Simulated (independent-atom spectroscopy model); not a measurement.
# CrAgSe₂: electron backscattering and penetration

Material: CrAgSe₂, density 6.352 g/cm³ (from a cell in the Crystallography Open Database). Simulated by single-scattering Monte Carlo in a thick homogeneous target (6000 tracks per energy, so values carry statistical noise): Dirac partial-wave elastic cross sections of free atoms and continuous slowing down by the Joy-Luo formula, without straggling or secondary electrons. Tracks are followed down to 3 % of the beam energy or 100 eV, whichever is larger.

Beam tilt 30° from the normal.

```
beam (keV)  backscatter coefficient  mean exit energy / beam energy  depth holding 99 % of tracks (nm)  median deposition depth (nm)  radius holding 90 % of exits (nm)
         3                     0.38                            0.72                                 74                            21                                 39
         7                     0.39                            0.73                                270                            78                                150
        25                     0.39                            0.73                               2100                           620                               1200
```

Run: 1.2 s of CPU time on 1 thread of Intel(R) Xeon(R) Processor @ 2.60GHz (shared host), peak memory 0.87 GiB.
